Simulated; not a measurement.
Input:

Input:
```yaml
crystal:
  lattice:
    - [3.1053092549, 0.0, 0.0]
    - [-1.5526546275, 2.6892767014, 0.0]
    - [0.0, 0.0, 40.0]
  periodic: [true, true, false]
  atoms:
    - { symbol: N, position: [0.6666666667, 0.3333333333, 0.4114451636] }
    - { symbol: Si, position: [0.0, 0.0, 0.4230085762] }
    - { symbol: N, position: [0.0, 0.0, 0.4668820544] }
    - { symbol: Hf, position: [0.3333333333, 0.6666666667, 0.4970042878] }
    - { symbol: N, position: [0.6666666667, 0.3333333333, 0.5268223532] }
    - { symbol: Ge, position: [0.6666666667, 0.3333333333, 0.5736455164] }
    - { symbol: N, position: [0.0, 0.0, 0.5885548364] }
kpoints:
  mp_grid: { grid: [12, 12, 1] }
basis: { xc_grid: 2 }
hamiltonian:
  xc: pbe
  pseudopotentials: { kind: paw }
scf:
  occupations: { method: gaussian, width: 0.01 }
relax:
  f_tol: 0.002
  max_steps: 80
  cell: { stress_2d_tol: 0.01 }
output:
  eigenvalues: true
```

Output (shortened):

```
Pseudopotential: N, paw, valence charge 5
Pseudopotential: Si, paw, valence charge 4
Pseudopotential: Hf, paw, valence charge 26
Pseudopotential: Ge, paw, valence charge 14
Functional definition: PBE
Crystal: 7 atoms, lattice volume = 334.041 Å³
Basis set: ecut = 420 eV, 6493 PW (Γ), exchange–correlation on 48×48×540 points (8 copies of the dense FFT grid, shifted against one another)
Bands: 39, of which v1, the nominal top of the filled ones, is band 32 counted from 1 (31 counted from 0)
Symmetry: 6 space group operations
Space group: P3m1 (ITA 156), of the structure as read, at distance tolerance 6.9e-5 Å
k-points: 19 of 144 (time reversal used)
SCF 1 converged in 9 iterations: F = -22193.413302 eV  dr2 = 6.53e-8
relax step   1: F+E_penalty+E_count = -22193.41330177 eV  Δ(F+E_penalty+E_count) = +0.000e0 eV  max|allowed force component| = 1.275e-2 eV/Å  Δτ_max = 0.0000 Å  P = -0.023 N/m  Ω = 334.041 Å³  fix = [c, alpha, beta]  reactions: c  0.000 N/m  (9 SCF iters, dr2 …
Crystal: 7 atoms, lattice volume = 333.997 Å³
SCF 2 converged in 6 iterations: F = -22193.413347 eV  dr2 = 4.16e-9
relax step   2: F+E_penalty+E_count = -22193.41334690 eV  Δ(F+E_penalty+E_count) = -4.512e-5 eV  max|allowed force component| = 3.308e-3 eV/Å  Δτ_max = 0.0007 Å  P = +0.031 N/m  Ω = 333.997 Å³  energy of the carried Pulay correction = +3.463e-5 eV  fix = [c, …
Crystal: 7 atoms, lattice volume = 334.007 Å³
SCF 3 converged in 6 iterations: F = -22193.413341 eV  dr2 = 6.37e-10
relax step   3: F+E_penalty+E_count = -22193.41334094 eV  Δ(F+E_penalty+E_count) = +5.955e-6 eV  max|allowed force component| = 8.362e-4 eV/Å  Δτ_max = 0.0004 Å  P = +0.012 N/m  Ω = 334.007 Å³  energy of the carried Pulay correction = +2.717e-5 eV  fix = [c, …
Crystal: 7 atoms, lattice volume = 334.013 Å³
SCF 4 converged in 6 iterations: F = -22193.413336 eV  dr2 = 3.09e-11
relax step   4: F+E_penalty+E_count = -22193.41333639 eV  Δ(F+E_penalty+E_count) = +4.550e-6 eV  max|allowed force component| = 3.980e-4 eV/Å  Δτ_max = 0.0001 Å  P = +0.006 N/m  Ω = 334.013 Å³  energy of the carried Pulay correction = +2.250e-5 eV  fix = [c, …
Crystal: 7 atoms, lattice volume = 334.013 Å³
SCF 5 converged in 11 iterations: F = -22193.413322 eV  dr2 = 1.14e-13
relax step   5: F+E_penalty+E_count = -22193.41332164 eV  Δ(F+E_penalty+E_count) = +1.475e-5 eV  max|allowed force component| = 3.931e-4 eV/Å  Δτ_max = 0.0000 Å  P = +0.006 N/m  Ω = 334.013 Å³  fix = [c, alpha, beta]  reactions: c +0.000 N/m  stress off …
SCF converged after 11 iterations
Free energy (F): -22193.413322 eV
Harris-Foulkes:  -22193.413322 eV  (|F-HF|=2.91e-11)
Internal energy: -22193.413322 eV  (E = F + TS)
E sigma→0 (E₀):  -22193.413322 eV
Fermi energy:    -5.704561 eV
--- Per-component energies (eV) ---
  E_band       = -1301.268693
  E_kinetic    = 1104.786689
  E_local      = -342228.007773  (includes V_loc(G=0)·N_el)
  E_nonlocal   = -614.309492
  E_hartree    = 170050.453049
  E_xc         = -672.674005
  E_vxc        = -685.417055  (∫ρ·V_xc dr)
  E_paw        = -9975.198423  (= ΣΔE_a)
  E_vpaw       = 1020.772344  (= ΣTr[D̂ρ^β])
  E_aug_tail   = 0.000569  (compensation charges beyond the density's cutoff)
  E_ewald      = 160141.536063
  E_smearing   =  0.000000  (= −TS)
  E_closure    = 0.000000  (closes the sum)
  Σ components = -22193.413322   (vs F -22193.413322, Δ=0.00e0)
--- Forces (eV/Å), atoms counted from 1 ---
  atom   1  N      0.00000000     0.00000000    -0.00017113
  atom   2  Si     0.00000000     0.00000000     0.00038890
  atom   3  N      0.00000000     0.00000000    -0.00003479
  atom   4  Hf     0.00000000     0.00000000     0.00014309
  atom   5  N      0.00000000     0.00000000    -0.00039399
  atom   6  Ge     0.00000000     0.00000000     0.00018734
  atom   7  N      0.00000000     0.00000000    -0.00012563
  max |Σ_I F_I| component: 6.22e-6 eV/Å
--- 2D stress c σ (N/m, compression-positive) ---
        0.005640       0.000000       0.000000
        0.000000       0.005640       0.000000
        0.000000       0.000000       0.000000
  P = ½ c Tr σ = 0.0056 N/m
--- Band table (eV; the first three rows and the last of 19) ---
  k-point 0: bands = ["-67.0682", "-35.9666", "-35.4973", "-35.4973", "-31.0347", "-30.9955", "-30.9955", "-30.8627", "-30.8627", "-23.4504", "-22.9163", "-20.8739", "-19.5074", "-16.9429", "-16.9123", "-16.9123", "-16.8780", "-16.8558", "-16.8558", …
  k-point 1: bands = ["-67.0642", "-35.9523", "-35.5671", "-35.5114", "-31.0352", "-30.9939", "-30.9898", "-30.8654", "-30.8630", "-23.3437", "-22.8219", "-20.7661", "-19.5297", "-16.9385", "-16.9100", "-16.9088", "-16.8761", "-16.8604", "-16.8566", …
  k-point 2: bands = ["-67.0531", "-35.9132", "-35.7524", "-35.5495", "-31.0408", "-30.9854", "-30.9742", "-30.8726", "-30.8635", "-23.0311", "-22.5482", "-20.4821", "-19.5905", "-16.9273", "-16.9009", "-16.8992", "-16.8775", "-16.8658", "-16.8608", …
  k-point 18: bands = ["-67.0000", "-36.1639", "-36.1589", "-35.7186", "-31.0468", "-30.9435", "-30.9359", "-30.8820", "-30.8820", "-20.4386", "-20.3967", "-19.9893", "-19.8947", "-16.9338", "-16.8933", "-16.8921", "-16.8767", "-16.8660", "-16.8251", …
--- Relaxed structure (4 steps of the walk, 4 accepted, 1 SCFs on fresh bases) ---
  F+E_penalty+E_count = -22193.41332164 eV   max|allowed force component| = 3.931e-4 eV/Å   (the final SCF, on the basis selected at the relaxed cell)
  cell:  # Å, volume = 334.0128 Å³
    - [3.105176336438309, 2.8866216709695342e-11, -2.7539144786107284e-84]
    - [-1.5525881682441534, 2.689161590571437, -1.6211832332514063e-85]
    - [-3.5473626006469466e-83, -2.2892037280740487e-83, 40.0]
  atoms:
    - { symbol: N, position: [0.6666666666666666, 0.3333333333333333, 0.41143600041405765] }
    - { symbol: Si, position: [-4.719955188205189e-17, -4.22904024506237e-17, 0.42301656449414393] }
    - { symbol: N, position: [-4.719895642039195e-17, -4.228980698896377e-17, 0.4668912918300581] }
    - { symbol: Hf, position: [0.3333333333333333, 0.6666666666666667, 0.4970030921735644] }
    - { symbol: N, position: [0.6666666666666666, 0.3333333333333333, 0.5268096978353157] }
    - { symbol: Ge, position: [0.6666666666666666, 0.3333333333333333, 0.5736368688754542] }
    - { symbol: N, position: [-4.7196478278823514e-17, -4.228732884739534e-17, 0.5885692723774063] }
```

Cost: roughly 4 core-minutes on shared cores.

The layer was typed in or built on a layer type; whether it exists free-standing was not checked. The cell was relaxed with PBE under the symmetry of its start; its stability against distortions is not shown here. No spin polarisation was allowed. Spin–orbit coupling is left out wherever it is not named.

Potentials: the later of the program's two PAW sets.

The program is a plane-wave DFT code.
